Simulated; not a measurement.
Zr$_{2}$SN$_{2}$:
```cif
data_N2SZr2
_chemical_formula_sum 'Zr2 S1 N2'
_space_group_name_H-M_alt 'P-3m1'
_space_group_IT_number 164
_space_group_name_Hall '-P 3 2"'
_cell_length_a 3.62669
_cell_length_b 3.62669
_cell_length_c 6.44989
_cell_angle_alpha 90.000
_cell_angle_beta 90.000
_cell_angle_gamma 120.000
loop_
_atom_site_label
_atom_site_type_symbol
_atom_site_symmetry_multiplicity
_atom_site_Wyckoff_symbol
_atom_site_fract_x
_atom_site_fract_y
_atom_site_fract_z
_atom_site_occupancy
Zr1 Zr 2 d 0.66667 0.33333 0.29610 1
S1 S 1 a 0.00000 0.00000 0.00000 1
N1 N 2 d 0.33333 0.66667 0.36525 1
```

Relaxed at zero pressure with PBE in a plane-wave PAW code.

**Question.** The volume is raised by 3 % and shape and atoms relax at that volume. What pressure results, and how do the axes share the change?

**Answer.** -4.4 GPa; a 0.9 %, b 0.9 %, c 1.2 %; the energy rises by 6 meV/atom.

**Question.** The gap sampled on the k-mesh is 0.60 eV before. And after?

**Answer.** 0.59 eV.

**Question.** Give the new structure.

**Answer.** 
Space group P-3m1 (No. 164); a = b = 3.6586 Å, c = 6.5281 Å, α = β = 90.00°, γ = 120.00°

```
atom  site  symmetry       x       y       z
----  ----  --------  ------  ------  ------
Zr      2d       3m.  0.6667  0.3333  0.2981
S       1a      -3m.  0.0000  0.0000  0.0000
N       2d       3m.  0.3333  0.6667  0.3662
```

The phase is kept; no other phase was compared at this pressure.

The first step of the workflow began from a Materials Project structure, measured or hypothetical; the Crystallography Open Database files this formula in space group No. 164, but the cells were not matched. Whether it is the stable phase at ambient conditions was not checked. The cell was relaxed with PBE under the symmetry of its start; whether a distortion lowers the energy is not shown. No spin polarisation was allowed. Spin–orbit coupling is left out wherever it is not named.

Potentials: the later of the program's two PAW sets.
